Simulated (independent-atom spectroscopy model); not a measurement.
X-ray reflectivity of TaN / SiC

Calculated: specular X-ray reflectivity by Parratt recursion with Névot-Croce roughness and Henke factors; no beam divergence or background; θ is the grazing angle of incidence, not 2θ. Photon energy 8047.8 eV; layers from the top.

```tsv
layer	density (g/cm³)	thickness (nm)	roughness of its top (nm)
TaN	13.67	2.77	0.45
SiC	3.21	substrate	0.88
```

(θ (°), log₁₀ R): (0.100, -0.02), (0.150, -0.03), (0.200, -0.04), (0.250, -0.07), (0.300, -0.35), (0.350, -0.53), (0.400, -0.68), (0.450, -0.81), (0.500, -0.95), (0.550, -1.08), (0.600, -1.20), (0.650, -1.33), (0.700, -1.46), (0.750, -1.59), (0.800, -1.72), (0.850, -1.85), (0.900, -1.99), (0.950, -2.13), (1.000, -2.27), (1.050, -2.42), (1.100, -2.57), (1.150, -2.72), (1.200, -2.87), (1.250, -3.02), (1.300, -3.17), (1.350, -3.31), (1.400, -3.45), (1.450, -3.58), (1.500, -3.70), (1.550, -3.80), (1.600, -3.88), (1.650, -3.96), (1.700, -4.03), (1.750, -4.09), (1.800, -4.15), (1.850, -4.21), (1.900, -4.27), (1.950, -4.34), (2.000, -4.40), (2.050, -4.47), (2.100, -4.54), (2.150, -4.61), (2.200, -4.69), (2.250, -4.76), (2.300, -4.84), (2.350, -4.92), (2.400, -5.00), (2.450, -5.09), (2.500, -5.17), (2.550, -5.25)

The reflectivity stays below one half from 0.3° on. Away from its ends the grid shows no minima deeper than 0.02 in log₁₀ R, and log₁₀ R is -5.3 at 2.55°.
